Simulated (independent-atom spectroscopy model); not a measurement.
# Angle-resolved photoemission from 0.4 nm TiN on SiO₂

Simulated: angle-resolved photoelectron peak ratio of a uniform film on a substrate, with effective attenuation lengths from TPP-2M inelastic mean free paths (nominal band gaps) corrected for elastic scattering by the single-scattering albedo, Dirac-Hartree-Slater cross sections, magic-angle geometry in the dipole approximation. Angles are from the surface normal. Film TiN (4.81 g/cm³) on SiO₂ (2.2 g/cm³), photon energy 1253.6 eV, peaks Ti 2p3/2 (film) and O 1s (substrate).

Attenuation lengths: 1.37 nm for the film peak in the film, 1.25 nm for the substrate peak in the film and 2.05 nm in the substrate.

The ratio is R = R∞·[1 − exp(−d/(L_f cos θ))]/exp(−d/(L_s cos θ)), with L_f and L_s the first two lengths and R∞ = 1.268 the ratio of the bulk signals, which holds the third.

```
emission angle (°)  film/substrate ratio
                 0                 0.443
                10                 0.451
                20                 0.476
                30                 0.526
                40                 0.611
                45                 0.675
                50                 0.762
                55                 0.884
```
